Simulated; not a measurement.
Ti$_{2}$N (anti-rutile)

```
Ti2N
1.0
    9.72235     0.00000     0.00000
    4.86117     4.86117     0.00000
    0.00000     0.00000     2.97960
Ti N
8 4
Direct
  0.29698   0.20302   0.50000
  0.79698   0.20302   0.50000
  0.70302   0.79698   0.50000
  0.20302   0.79698   0.50000
  0.00000   0.29698   0.00000
  0.50000   0.29698   0.00000
  0.00000   0.70302   0.00000
  0.50000   0.70302   0.00000
  0.00000   0.50000   0.50000
  0.50000   0.50000   0.50000
  0.00000   0.00000   0.00000
  0.50000   0.00000   0.00000
```

A phonon eigenvector at M = (0.5, 0.5, 0.0) is frozen into this cell: atom i moves by Q times the vector below, so Q is the largest atomic displacement, in Å. The cell is held. It is one choice among 2 degenerate patterns. (q is in reciprocal vectors of the primitive cell; the cell shown is doubled to hold the pattern.)

```csv
atom,x,y,z
Ti1,-0.052,0.862,0.000
Ti2,0.052,-0.862,0.000
Ti3,-0.052,0.862,0.000
Ti4,0.052,-0.862,0.000
Ti5,-0.933,0.360,0.000
Ti6,0.933,-0.360,0.000
Ti7,-0.933,0.360,0.000
Ti8,0.933,-0.360,0.000
N9,-0.826,0.162,0.000
N10,0.826,-0.162,0.000
N11,0.221,-0.839,0.000
N12,-0.221,0.839,0.000
```

All values below come from LDA (plane waves to 420 eV, PAW, scalar-relativistic). k mesh 10×10×16 (Γ-centred), Fermi-Dirac smearing 0.05 eV. E stands for the smeared free energy. With partly filled bands, energies and forces of such displacements shift with the k mesh and the smearing. The PAW data are the program's earlier set. Ti2N is run without spin polarisation. Ti2N was relaxed with its symmetry unable to fall. ΔE is measured from the undisplaced structure. The last digit holds for this mesh only.

```
Q (Å)    ΔE (meV/cell)
-------  -------------
-0.2800         1444.0
-0.2333         1006.6
-0.1867          647.2
-0.1400       withheld
-0.0933          163.2
-0.0467           40.9
0.0000             0.0
0.0467            40.9
0.0933           163.2
0.1400        withheld
0.1867           647.2
0.2333          1006.6
0.2800          1444.0
```

### Question
Fit an even polynomial form (powers 2, 4, 6) to the given rows and predict ΔE at Q = 0.1400.

### Answer
Least squares on the 11 given rows: ΔE = (18780)·Q² + (-6765)·Q⁴ + (28240)·Q⁶, in meV/cell with Q in Å; root-mean-square residual 0.25 meV/cell. At 0.1400 the fit gives 365.7 meV/cell; the calculation gives 365.9 meV/cell, so the interpolation is off by -0.2 (-0.1 %). The quadratic term alone would give 368.1 meV/cell.

(A displaced cell: forces are minus the slopes of the energy, force constants its curvatures, and phonons follow from these.)
